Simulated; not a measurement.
TiS$_{2}$ (CdI2 type, space group No. 164) under volume change, LDA in a plane-wave PAW code, shape and atoms relaxed at each volume.

```csv
V (Å³/atom),E − E(relaxed) (meV/atom),P (GPa)
15.721,27.0,6.29
16.240,___,___
16.758,___,___
17.276,0.0,0.00
17.795,2.0,-1.15
18.313,6.9,-1.88
18.831,13.3,-2.10
```

Question: Fill in the missing entries.

Answer: 
- 16.240, E − E(relaxed) (meV/atom): 11.0
- 16.240, P (GPa): 3.70
- 16.758, E − E(relaxed) (meV/atom): 2.5
- 16.758, P (GPa): 1.62

Question: What does a third-order Birch–Murnaghan fit give for V₀, B₀ and B′?

Answer: V₀ = 17.29 Å³/atom, B₀ = 42.2 GPa, B′ = 10.4.

Space group P-3m1 (CdI2 type). The cell was relaxed with LDA under the symmetry of its start; phonons on a q-mesh show no instability. The run is not spin-polarised. A crystal of weakly bound layers computed without a dispersion correction: the cell and the soft elastic constants depend strongly on that.

Potentials: the later of the program's two PAW sets.
